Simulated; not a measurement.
Relaxed candidate structures of YCl:

A. R-3m, hexagonal axes (No. 166), hR2; a = 4.006 Å, b = 4.006 Å, c = 8.819 Å, α = 90.00°, β = 90.00°, γ = 120.00°; Cl 3a (0.000, 0.000, 0.000); Y 3b (0.000, 0.000, 0.500); non-magnetic

B. R-3m, hexagonal axes (No. 166), hR4; a = 3.6942 Å, b = 3.6942 Å, c = 28.8206 Å, α = 90.00°, β = 90.00°, γ = 120.00°; Y 6c (0.000, 0.000, 0.215); Cl 6c (0.000, 0.000, 0.392); ferromagnetic

C. Pm-3m (No. 221), cP2, CsCl type; a = b = c = 3.402 Å, α = β = γ = 90.00°; Y 1a (0.000, 0.000, 0.000); Cl 1b (0.500, 0.500, 0.500); non-magnetic

D. P4/nmm, origin choice 1 (No. 129), tP4, AFLOW prototype AB_tP4_129_c_c (B11, as in TiCu); a = 3.7204 Å, b = 3.7204 Å, c = 6.5789 Å, α = 90.00°, β = 90.00°, γ = 90.00°; Cl 2c (0.000, 0.500, 0.356); Y 2c (0.500, 0.000, 0.186); non-magnetic

E. P4/mmm (No. 123), tP2; a = b = 3.793 Å, c = 3.461 Å, α = β = γ = 90.00°; Cl 1b (0.000, 0.000, 0.500); Y 1d (0.500, 0.500, 0.500); non-magnetic

Q: Order them by energy per atom (lowest first) at the level PBEsol (plane waves to 420 eV, PAW, scalar-relativistic).

A: B (reference, the lowest of the structures calculated here), D (+0.04 eV/atom), A (+0.31 eV/atom), E (+0.36 eV/atom), C (+0.47 eV/atom)

1 run with a doubtful electronic state, a coarser numerical grid, an end not at rest or a source that can't be used is left out. 2 generated cells of layers, chains or molecules, poorly bound without dispersion, are left out. Each run could gain symmetry but not lose that of its start, so entries can be saddle points. From databases, or of a type measured for this composition: R-3m, hR4, ferromagnetic; the others are generated cells (placed on structure types, drawn at random, substituted or restacked) that were not matched to a known phase here. Each structure is listed in the lowest spin state found for it. Energies are at zero temperature and pressure, without zero-point motion. Spin states reached: non-magnetic, ferromagnetic; non-magnetic ones ran without spin or lost their moments; spin orders were not searched systematically. No Hubbard U is applied. Without a van der Waals term the distances between weakly bound units are poorly fixed.
